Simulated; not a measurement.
The cell whose phonons are given is a generated cell of B: the first start was made by placing the elements on the sites of a structure type, and the end was not matched to a known phase here, so it may be hypothetical.

Phonons of a relaxed structure of B by density-functional perturbation theory (low response-accuracy setting, no LO–TO term) at Γ and zone-boundary points with q components 0 or ½ of the primitive reciprocal vectors. All values below come from r2SCAN (plane waves to 500 eV, PAW, scalar-relativistic). Γ-centred k-mesh 26×26×26, Fermi–Dirac smearing 0.05 eV. The values are rounded to 5 cm⁻¹; in metals and narrow-gap cells they move by 10 % and more with mesh and smearing.

```
CELL_PARAMETERS angstrom
      1.19410     0.68942     1.29252
     -1.19410     0.68942     1.29252
      0.00000    -1.37883     1.29252
ATOMIC_POSITIONS crystal
  B  0.50000 0.50000 0.50000
```

Space group R-3m (No. 166).

Task: Are there soft modes? Where, and how strong?

Result: It is dynamically unstable: imaginary modes at F (½, ½, 0) (385i cm⁻¹).

Task: Give the phonon wavenumbers.

Result: 
```csv
q,wavenumbers (cm⁻¹; i marks imaginary)
Γ,0 (×3)
"L (½, 0, 0)","275, 275 (close, not degenerate), 675"
"F (½, ½, 0)","385i, 55, 740"
"T (½, ½, ½)","230 (×2), 765"
```

Task: The atoms are displaced along the most unstable mode at F (½, ½, 0) (largest move 0.15 Å) and cell and atoms are relaxed. What results?

Result: The pattern moves B by 1.00 (largest amplitude of each element, relative to the largest of all) and lowers the symmetry to P2₁/m (No. 11) in a cell of 2 atoms. On relaxation it does not go back: it reaches Pmmn (No. 59), 0.66 eV/atom below the parent; volume +41.7 %.

```cif
data_B2
_chemical_formula_sum 'B2'
_space_group_name_H-M_alt 'Pmmn :1'
_space_group_IT_number 59
_space_group_name_Hall 'P 2 2ab -1ab'
_cell_length_a 1.61623
_cell_length_b 2.86581
_cell_length_c 3.90566
_cell_angle_alpha 90.000
_cell_angle_beta 90.000
_cell_angle_gamma 90.000
loop_
_space_group_symop_operation_xyz
  'x, y, z'
  '-x, -y, z'
  'x+1/2, -y+1/2, -z'
  '-x+1/2, y+1/2, -z'
  '-x+1/2, -y+1/2, -z'
  'x+1/2, y+1/2, -z'
  '-x, y, z'
  'x, -y, z'
loop_
_atom_site_label
_atom_site_type_symbol
_atom_site_symmetry_multiplicity
_atom_site_Wyckoff_symbol
_atom_site_fract_x
_atom_site_fract_y
_atom_site_fract_z
_atom_site_occupancy
B1 B 2 b 0.50000 0.00000 0.38928 1
```

No spin polarisation in the result.
